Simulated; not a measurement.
**NiSb, one structure, two calculations**

Cell: an entry of the Crystallography Open Database (COD; perhaps a calculated or model structure), whose atoms a relaxation with PBE at fixed cell left in place.

```
CELL_PARAMETERS angstrom
3.94000 0.00000 0.00000
-1.97000 3.41214 0.00000
0.00000 0.00000 5.14000
ATOMIC_POSITIONS crystal
Ni 0.00000 0.00000 0.00000
Ni 0.00000 0.00000 0.50000
Sb 0.33333 0.66667 0.25000
Sb 0.66667 0.33333 0.75000
```

Atom numbers follow the list; atoms alike are taken as one site, whose name carries the number of the first.

First run. Method: Kohn–Sham DFT, PBE, plane waves and PAW, scalar-relativistic, collinear spin, 420 eV cutoff, Γ-centred 10×10×7 k-points, Fermi–Dirac smearing 0.05 eV. Start moments as typed (μB): 3 on each Ni, none on the rest. The program fits them to the shells of the files, so those used differ somewhat.

```json
{"site": "Ni", "atom": "1", "V_zz (10²¹ V/m²)": "-2.27", "η": "0.00"}
{"site": "Sb", "atom": "3", "V_zz (10²¹ V/m²)": "7.84", "η": "0.00"}
```

Second run. The same atoms and settings, except that the functional is r2SCAN and the cutoff is 500 eV.

Question: What does the second run give?

Answer: 

| site | atom | V_zz | η | change of V_zz |
| --- | --- | --- | --- | --- |
| Ni | 1 | -3.03 | 0.00 | -0.76 |
| Sb | 3 | 8.37 | 0.00 | +0.53 |

The largest change of V_zz is on Ni, from -2.27 to -3.03. In per cent, |V_zz| changes by +33 on Ni, +7 on Sb (all sites that start above 2).

The run finds no gap above 0.1 eV (a metal, or nearly one), so the gradients can move by 10 % or more with the k-mesh. Without spin–orbit coupling (the program notes it for Sb) the gradients can shift by some per cent, and by up to a factor of two, as the program warns. With these PAW files V_zz is typically within 2 to 3 % of all-electron values, but misses above 10 % occur on Ni, Sb. The start moments die out, and the run ends without spin.
For the second run: The program didn't check the stability of this electronic state in full, so a lower one may lie near.

Run times: of two timed runs behind this (inputs of 4 atoms), the shorter took 37 s of wall time and the longer 1.9 min, on one thread of Arm Neoverse V2. Launch command: `dft run input.yaml --threads 1 --pin off --max-ram 3072MiB --backend cpu --events-out ev --progress --plain --runs-dir out`. The hosts were shared, and the program was a development build.
